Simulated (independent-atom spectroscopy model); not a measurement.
X-ray reflectivity of Hf / Nb₂O₅ / SiO₂

Model calculation of the specular X-ray reflectivity by Parratt recursion with Névot-Croce roughness and Henke factors; no beam divergence or background; θ is the grazing angle of incidence, not 2θ. Photon energy 8047.8 eV; layers from the top.

```
layer  density (g/cm³)  thickness (nm)  roughness of its top (nm)
   Hf            11.99            8.91                       0.68
Nb₂O₅             4.26            1.99                       0.58
 SiO₂              2.2       substrate                        0.4
```

```
θ (°)  log₁₀ R
  0.1    -0.02
 0.15    -0.03
  0.2    -0.04
 0.25    -0.06
  0.3    -0.09
 0.35    -0.15
  0.4    -0.24
 0.45    -0.40
  0.5    -0.69
 0.55    -1.16
  0.6    -1.87
 0.65    -2.47
  0.7    -2.16
 0.75    -2.02
  0.8    -2.04
 0.85    -2.18
  0.9    -2.41
 0.95    -2.72
    1    -3.10
 1.05    -3.46
  1.1    -3.59
 1.15    -3.52
  1.2    -3.43
 1.25    -3.40
  1.3    -3.43
 1.35    -3.51
  1.4    -3.65
 1.45    -3.89
  1.5    -4.26
 1.55    -4.90
  1.6    -5.56
 1.65    -4.82
  1.7    -4.46
 1.75    -4.32
  1.8    -4.31
 1.85    -4.41
  1.9    -4.62
 1.95    -4.97
    2    -5.56
 2.05    -6.14
```

The reflectivity stays below one half from 0.45° on. Away from its ends the grid shows 3 minima deeper than 0.02 in log₁₀ R, and log₁₀ R is -6.1 at 2.05°.
